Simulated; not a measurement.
Geometry optimisation: input, command and trajectory.

```yaml
crystal:
  lattice:
    - [4.5125383946, 0.0, 0.0]
    - [-2.2562691973, 3.9079728853, 0.0]
    - [0.0, 0.0, 5.6528043944]
  atoms:
    - { symbol: Ir, position: [0.6666666667, 0.3333333333, 0.25] }
    - { symbol: Ir, position: [0.0, 0.0, 0.5] }
    - { symbol: Ir, position: [0.0, 0.0, 0.0] }
    - { symbol: Ir, position: [0.3333333333, 0.6666666667, 0.75] }
    - { symbol: Sn, position: [0.3333333333, 0.6666666667, 0.25] }
    - { symbol: Sn, position: [0.6666666667, 0.3333333333, 0.75] }
basis:
  ecutwfc: 420
kpoints:
  mp_grid: { grid: [12, 12, 6] }
hamiltonian:
  xc: pbe
scf:
  occupations: { method: gaussian, width: 0.1 }
output:
  forces: true
  stress: true
  eigenvalues: true
relax:
  adjacent_minimum: "off"
  f_tol: 0.01
  max_steps: 60
  cell: { stress_tol: 0.1 }
```

```bash
dft run input.yaml --threads 1 --pin off --max-ram 2560MiB --backend cpu --events-out ev --progress --plain --runs-dir out
```

Method: DFT PBE, scalar-relativistic, plane waves, PAW.

Of 4 frames 3 are shown, positions in Å and forces in eV/Å; the SCF threshold varies from step to step. Steps run on the plane waves of an earlier cell, with a Pulay correction in the pressure. The basis is chosen afresh for the last frame, the zero of the energies, and at times for earlier ones too; energy and pressure step there, also at an unchanged geometry. The mark taken_back stands on steps that the optimiser undid.

```xyz
6
Lattice="4.5125 0.0000 0.0000 -2.2563 3.9080 0.0000 0.0000 0.0000 5.6528" Properties=species:S:1:pos:R:3:forces:R:3 pbc="T T T" step=1 free_energy_over_end_meV_per_atom=0.01 pressure_GPa=-0.06
Ir    2.2563    1.3027    1.4132    0.0000    0.0000    0.0000
Ir    0.0000    0.0000    2.8264    0.0000    0.0000    0.0000
Ir    0.0000    0.0000    0.0000    0.0000    0.0000    0.0000
Ir    0.0000    2.6053    4.2396    0.0000    0.0000    0.0000
Sn    0.0000    2.6053    1.4132    0.0000    0.0000    0.0000
Sn    2.2563    1.3027    4.2396    0.0000    0.0000    0.0000
6
Lattice="4.5128 0.0000 0.0000 -2.2564 3.9082 0.0000 0.0000 0.0000 5.6458" Properties=species:S:1:pos:R:3:forces:R:3 pbc="T T T" step=2 free_energy_over_end_meV_per_atom=0.00 pressure_GPa=0.17 taken_back
Ir    2.2564    1.3027    1.4114    0.0000    0.0000    0.0000
Ir    0.0000    0.0000    2.8229    0.0000    0.0000    0.0000
Ir    0.0000    0.0000    0.0000    0.0000    0.0000    0.0000
Ir    0.0000    2.6055    4.2343    0.0000    0.0000    0.0000
Sn    0.0000    2.6055    1.4114    0.0000    0.0000    0.0000
Sn    2.2564    1.3027    4.2343    0.0000    0.0000    0.0000
6
Lattice="4.5129 0.0000 0.0000 -2.2565 3.9083 0.0000 0.0000 0.0000 5.6500" Properties=species:S:1:pos:R:3:forces:R:3 pbc="T T T" step=4 free_energy_over_end_meV_per_atom=0.00 pressure_GPa=0.00
Ir    2.2565    1.3028    1.4125    0.0000    0.0000    0.0000
Ir    0.0000    0.0000    2.8250    0.0000    0.0000    0.0000
Ir    0.0000    0.0000    0.0000    0.0000    0.0000    0.0000
Ir    0.0000    2.6055    4.2375    0.0000    0.0000    0.0000
Sn    0.0000    2.6055    1.4125    0.0000    0.0000    0.0000
Sn    2.2565    1.3028    4.2375    0.0000    0.0000    0.0000
```

The run took 110 s on 1 thread of Arm Neoverse V1, with other jobs on the host, peak memory 0.57 GiB.

Spin–orbit coupling is left out, which can shift energies with elements as heavy as these.